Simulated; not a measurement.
Problem. Name crystals whose computed values (r²SCAN (plane waves, PAW)) fall in these windows: B₀ by P(V) fit (GPa) 250 to 320; highest Γ mode, no LO–TO term (cm⁻¹) 400 to 510; G_Hill (GPa) 140 to 200.

Solution. 

```
crystal                  B₀ by P(V) fit (GPa)  highest Γ mode, no LO–TO term (cm⁻¹)  G_Hill (GPa)
-----------------------  --------------------  ------------------------------------  ------------
Cr3Si, A15 (Cr3Si type)                   267                                   429           171
```
Others may fit too.

Began spin-polarised and lost the moments: Cr3Si, A15 (Cr3Si type). The cell was relaxed under the symmetry of its start.

Potentials: the later of the program's two PAW sets.
